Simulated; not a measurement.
With PBEsol (plane waves, PAW), Si in the orthorhombic phase (Cmcm; Si on 8f, Si on 8f, Si on 8f) relaxes to a = 3.824 Å, b = 10.696 Å, c = 12.652 Å. Si on 8f has 4 nearest neighbours from 2.35 Å (tetrahedral).

It is gapped at this level: 0.39 eV (indirect). HSE06 on the same cell gives 1.03 eV. Electrons at the band edge weigh 0.13, 0.32, 2.4 mₑ (principal values). The hole mass is 0.14, 0.42, 2.0 mₑ (principal values).

An equation-of-state fit gives a bulk modulus of 80.5 GPa. The elastic constants imply a Debye temperature near 551 K.

The workflow started from a Materials Project entry (that database holds measured and hypothetical structures alike); the Crystallography Open Database copy checked does not list it. It is not the phase usual at ambient conditions (space group No. 227). Symmetry was held in the PBEsol relaxation; whether a distortion lowers the energy is not shown.

Potentials: the earlier of the program's two PAW sets. The files were generated under PBE; for other functionals the program regenerates the frozen cores, and for LDA and PBEsol the local potential too.
